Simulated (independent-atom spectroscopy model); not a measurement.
Calculated thin-foil intensities (RBEB ionisation, xraylib yields and rates) for an ideal detector. Only a fixed set of main lines is modelled (Kα, Kβ; from Sc Lℓ, Lη, Lα, Lβ1-4,6,15, Lγ1-3; from Gd Mα and Mβ, which are rough), and Siegbahn partners within 80 eV are merged at their weighted mean. Lines under 0.5 % are left out. Conditions: 100 keV beam, spectrum up to 20 keV.

Question: Every element of the compound shows at least one peak. Which elements are present, and in what ratio?

```
energy (keV)  relative intensity
       0.615                 7.8
       0.628                 2.1
       0.704                73.4
       0.718                21.0
       0.792                 4.2
       1.740                82.3
       1.792                 3.9
       1.836                 2.3
       1.876                 1.4
       2.042               100.0
       2.124                41.2
       2.171                0.63
       2.196                 6.5
       2.219                 1.2
       2.304                0.51
       2.503                0.95
       6.400                88.6
       7.058                11.9
      15.691                14.0
      15.775                26.7
      17.662                 6.7
      17.969                0.95
```

In this model the signal per atom, relative to the largest, is 0.886 for the peak at 6.400, 0.823 for the peak at 1.740, 1.00 for the peak at 2.042.

Answer: ZrFeSi. Assignments: 0.615 Fe Lℓ, 0.628 Fe Lη, 0.704 Fe Lα1,2, 0.718 Fe Lβ1, 0.792 Fe Lβ3,4, 1.740 Si Kα1,2, 1.792 Zr Lℓ, 1.836 Si Kβ1,3, 1.876 Zr Lη, 2.042 Zr Lα1,2, 2.124 Zr Lβ1, 2.171 Zr Lβ6, 2.196 Zr Lβ3,4, 2.219 Zr Lβ2,15, 2.304 Zr Lγ1, 2.503 Zr Lγ2,3, 6.400 Fe Kα1,2, 7.058 Fe Kβ1,3, 15.691 Zr Kα2, 15.775 Zr Kα1, 17.662 Zr Kβ1,3, 17.969 Zr Kβ2. Intensity over signal per atom gives Fe 88.6/0.886 ≈ 100, Si 82.3/0.823 ≈ 100, Zr 100.0/1.00 ≈ 100, in the ratio 1 : 1 : 1.
